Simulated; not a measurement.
## Single run: MnF2

Launch command:

```bash
dft run input.yaml --threads 1 --pin off --max-ram 2560MiB --backend cpu --events-out ev --progress --plain --runs-dir out
```

Input:

```yaml
crystal:
  lattice:
    - [5.10509242, 0.0, 0.0]
    - [0.0, 5.10509242, 0.0]
    - [0.0, 0.0, 3.35584106]
  atoms:
    - { symbol: Mn, position: [0.0, 0.0, 0.0], spin: 4.3 }
    - { symbol: Mn, position: [0.5, 0.5, 0.5], spin: -4.3 }
    - { symbol: F, position: [0.304, 0.304, 0.0] }
    - { symbol: F, position: [0.696, 0.696, 0.0] }
    - { symbol: F, position: [0.804, 0.196, 0.5] }
    - { symbol: F, position: [0.196, 0.804, 0.5] }
kpoints:
  mp_grid: { grid: [4, 4, 5], shift: [0.5, 0.5, 0.5] }
magnetization:
  spin_polarized: true
scf:
  occupations: { method: fermi_dirac }
hamiltonian:
  pseudopotentials: { kind: paw }
  xc: r2scan
basis:
  ecutwfc: "700 eV"
output:
  forces: true
  stress: true
  eigenvalues: true
  write_density: true
  write_potential: true
  elf: true
  volumetric_format: npy
```

Origin of the cell: a known structure type with other elements, at an estimated volume, so it need not be a known compound.

The smearing width isn't typed, so it takes its default of 0.1 eV.

Output (shortened):

```
SCF iter   1: F=—  HF=-11063.723232 eV  Δρ=1.51e-1  dr2=6.74e1  dr2_τ=1.64e-1  dr2_m=1.04e0  M=0.000 μB ∫|m|=8.636 μB  defer=32
SCF iter   2: F=—  HF=-11053.626860 eV  Δρ=5.75e-2  dr2=6.35e0  dr2_τ=1.83e-1  dr2_m=1.38e0  M=0.000 μB ∫|m|=9.535 μB  defer=62  κ⁻¹=1.0e0(r=1)
SCF iter   3: F=—  HF=-11052.542418 eV  Δρ=3.14e-2  dr2=1.68e0  dr2_τ=2.68e-2  dr2_m=4.86e-1  M=0.000 μB ∫|m|=9.651 μB  defer=64  κ⁻¹=2.0e-2(r=2)
SCF iter   4: F=—  HF=-11052.411321 eV  Δρ=1.14e-2  dr2=2.60e-1  dr2_τ=5.19e-3  dr2_m=2.11e-2  M=-0.000 μB ∫|m|=9.725 μB  defer=66  κ⁻¹=3.6e-3(r=3)
SCF iter   5: F=—  HF=-11052.489702 eV  Δρ=6.40e-3  dr2=8.00e-2  dr2_τ=1.65e-3  dr2_m=2.11e-3  M=-0.000 μB ∫|m|=9.751 μB  defer=92
SCF iter   6: F=—  HF=-11052.508570 eV  Δρ=4.69e-3  dr2=4.88e-2  dr2_τ=1.03e-3  dr2_m=1.06e-3  M=-0.000 μB ∫|m|=9.755 μB  defer=92  κ⁻¹=1.0e0(r=1)
SCF iter   7: F=—  HF=-11052.533632 eV  Δρ=1.02e-3  dr2=3.46e-3  dr2_τ=6.68e-5  dr2_m=1.83e-4  M=0.000 μB ∫|m|=9.766 μB  defer=92  κ⁻¹=4.0e-3(r=2)
SCF iter   8: F=—  HF=-11052.532988 eV  Δρ=6.36e-4  dr2=8.23e-4  dr2_τ=2.36e-5  dr2_m=3.70e-5  M=0.000 μB ∫|m|=9.766 μB  defer=92  κ⁻¹=1.8e-3(r=3)
SCF iter   9: F=—  HF=-11052.533848 eV  Δρ=3.67e-4  dr2=2.09e-4  dr2_τ=7.43e-6  dr2_m=1.14e-5  M=0.000 μB ∫|m|=9.765 μB  defer=92  κ⁻¹=1.1e-3(r=4)
SCF iter  10: F=—  HF=-11052.534429 eV  Δρ=1.30e-4  dr2=3.87e-5  dr2_τ=1.07e-6  dr2_m=3.71e-6  M=-0.000 μB ∫|m|=9.763 μB  defer=92  κ⁻¹=4.8e-5(r=5)
SCF iter  11: F=—  HF=-11052.534384 eV  Δρ=8.17e-5  dr2=1.35e-5  dr2_τ=4.70e-7  dr2_m=1.22e-6  M=-0.000 μB ∫|m|=9.763 μB  defer=92  κ⁻¹=1.4e-5(r=6)
SCF iter  12: F=—  HF=-11052.534379 eV  Δρ=3.03e-5  dr2=1.51e-6  dr2_τ=6.85e-8  dr2_m=1.84e-7  M=0.000 μB ∫|m|=9.763 μB  defer=92  κ⁻¹=9.8e-6(r=7)
SCF iter  13: F=—  HF=-11052.534383 eV  Δρ=1.99e-5  dr2=6.63e-7  dr2_τ=1.57e-8  dr2_m=6.39e-8  M=0.000 μB ∫|m|=9.763 μB  defer=92  κ⁻¹=6.7e-7(r=8)
SCF iter  14: F=—  HF=-11052.534382 eV  Δρ=9.48e-6  dr2=1.72e-7  dr2_τ=4.62e-9  dr2_m=8.50e-9  M=0.000 μB ∫|m|=9.763 μB  defer=92  κ⁻¹=2.9e-7(r=8)
SCF iter  15: F=—  HF=-11052.534381 eV  Δρ=4.76e-6  dr2=1.06e-8  dr2_τ=4.44e-10  dr2_m=1.47e-8  M=-0.000 μB ∫|m|=9.763 μB  defer=92  κ⁻¹=7.7e-7(r=8)
SCF iter  16: F=-11052.534381 eV  HF=-11052.534381 eV  Δρ=1.12e-6  dr2=1.79e-9  dr2_τ=4.63e-11  dr2_m=3.44e-10  M=-0.000 μB ∫|m|=9.763 μB
SCF 1 converged in 16 iterations: F = -11052.534381 eV  dr2 = 1.79e-9
this state was not tested for a lower state beside it, because the mixer in use, unlike msr1, does not test its closes by its own steps (another_mixer; see scf.mixing.algorithm and scf.lower_state_search)
SCF converged after 16 iterations
Magnetization: -0.0000 μB (29.0000 up, 29.0000 down)
Absolute magnetization: 9.7649 μB (∫|ρ↑−ρ↓|, with the PAW one-centre terms)
Spin contamination: 4.9776 ħ² per cell (⟨S²⟩ above its minimum at these occupations)
Per-site moments (μB) at R_I (Å): [(4.331129, 0.905349), (-4.331129, 0.905349), (-0.027415, 0.905349), (-0.027415, 0.905349), (0.027415, 0.905349), (0.027415, 0.905349)]
Free energy (F): -11052.534381 eV
Harris-Foulkes:  -11052.534381 eV  (|F-HF|=5.52e-9)
Internal energy: -11052.534381 eV  (E = F + TS)
E sigma→0 (E₀):  -11052.534381 eV
Entropy (-TS):   -0.000000 eV (-0.000 meV/atom)
Fermi energy:    6.257499 eV
--- Per-component energies (eV) ---
  E_band       = -949.642953
  E_kinetic    = 1423.868692
  E_local      = -7544.887398  (includes V_loc(G=0)·N_el)
  E_nonlocal   = 809.216840
  E_hartree    = 3010.936673
  E_xc         = -526.842863
  E_vxc        = -774.209690  (∫ρ·V_xc dr)
  E_paw        = -3454.767865  (= ΣΔE_a)
  E_vpaw       = -941.735437  (= ΣTr[D̂ρ^β])
  E_aug_tail   = 0.000574  (compensation charges beyond the density's cutoff)
  E_vtau       = 56.233265  (kinetic-family band-sum trace: ∫τ·v_τ [+ j·A + Jᵃ·Aᵃ] dr)
  E_ewald      = -4769.367383
  E_core_change = -0.691652  (= ΣΔE_core)
  E_smearing   = -0.000000  (= −TS)
  Σ components = -11052.534381   (vs F -11052.534381, Δ=0.00e0)
--- Forces (eV/Å), atoms counted from 1 ---
  atom   1  Mn    -0.000000    -0.000000     0.000000
  atom   2  Mn     0.000000     0.000000     0.000000
  atom   3  F      0.090317     0.090317     0.000000
  atom   4  F     -0.090317    -0.090317     0.000000
  atom   5  F      0.090317    -0.090317     0.000000
  atom   6  F     -0.090317     0.090317     0.000000
  max |Σ_I F_I| component: 2.78e-17 eV/Å
--- Stress (GPa, compression-positive) ---
       -8.563749       0.000000       0.000000
        0.000000      -8.563749       0.000000
        0.000000       0.000000      -8.657587
  P = ⅓ Tr σ = -8.5950 GPa (-85.950 kbar)
```

Caveats: one start, so the magnetic state may not be the lowest.

Time: 52 s on 1 thread of Arm Neoverse V2 (shared host), peak memory 0.79 GiB, from the program's own first density.
